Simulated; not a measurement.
## Barrier materials for tunnel junctions

Screening note. For a tunnel junction or a leaky gate film, the slowest evanescent state at the electrodes' Fermi level sets the resistance.

The yardstick is MgO. The Fermi level is put at mid-gap. Of the planes computed for each crystal, the one with the slowest decay is listed. Wanted: the thickness for 4 decades of attenuation, and how many decades a 1.5 nm film gains over the reference.

### Data

Levels of theory: plane, in the cell as filed, gap, decay constant k, slowest state: r²SCAN, complex band structure, on cells taken as filed or relaxed beforehand.

Working rules: decades per nm = 2k × 10 Å/ln 10 = 8.686 k; thickness = 4/(decades per nm); extra decades of a 1.5 nm film = 1.5 × (row − reference).

| crystal | plane, in the cell as filed | gap on the mesh (eV) | k at mid-gap (1/Å) | planes computed | slowest state | decades per nm | thickness (nm) | decades beyond the reference |
|---|---|---|---|---|---|---|---|---|
| LiCl (rock salt) | (111) | 7.40 | 0.432 | 2 | at Γ | 3.752 | 1.07 | 0.9 |
| MgS (rock salt) | (111) | 3.46 | 0.243 | 3 | at Γ | 2.111 | 1.89 | −1.5 |
| SrO (rock salt) | (001) | 3.80 | 0.290 | 1 | at Γ | 2.519 | 1.59 | −0.9 |
| MgO (rock salt), reference | (111) | 5.76 | 0.362 | 3 | at Γ | 3.144 | 1.27 | 0.0 |
| NaCl (rock salt) | (111) | 6.02 | 0.405 | 2 | at Γ | 3.518 | 1.14 | 0.6 |

Spin–orbit coupling is left out unless named; it moves the gap of SrO by under 0.05 eV.

### Worked example

Worked for LiCl:

decades per nm: 8.686 × 0.432 = 3.752; thickness: 4/3.752 = 1.07 nm; decades beyond the reference: 1.5 × (3.752 − 3.144) = 0.9.

Arithmetic for MgO:

1. decades per nm: 8.686 × 0.362 = 3.144
2. thickness: 4/3.144 = 1.27 nm

### Result

By decades per nm (highest first): LiCl (3.752 ± 0.23) ≈ NaCl (3.518 ± 0.21), MgO (3.144 ± 0.19), SrO (2.519 ± 0.15), MgS (2.111 ± 0.13). The ± follows from allowances picked for this note (decay constant k 6 %), carried to first order and added in quadrature; ≈ joins neighbours closer than their two ± added in quadrature. 2 of the 4 others clearly beat the reference on this figure.

### Caveats

The gaps are the functional's own, as a rule smaller than measured ones, and k shrinks with them; planes not computed could decay more slowly; interface matching and symmetry filtering by the electrodes are not included. Where several phases of a formula are at hand, those over 0.1 eV/atom above the lowest were not drawn (by r²SCAN where it compared them, else by the largest value; a layered or molecular lowest phase counts only with a dispersion term); other phases could lie lower still. Crystals of Pb, Bi, Tl or Hg, those whose gap spin–orbit coupling moves by over 0.3 eV, and those of Te, I or Sb with no such test at hand were not drawn. The rows are a sample and no shortlist: familiar crystals first, some related and some not, whatever their agreement with measurement; tables with many equal figures were not kept. Limits of the draw: gap over 1 eV, no layered crystals, primitive or conventional cells alone; no unfamiliar magnets, and cubic perovskites only if shown or known to be stable. As a rule kept out of such tables: 4f compounds, open-shell compounds run without a Hubbard term, cells found unstable in the tests at hand, cells close to a higher symmetry, and runs set to a pressure or over 12 % in volume from the crystal's fullest run.
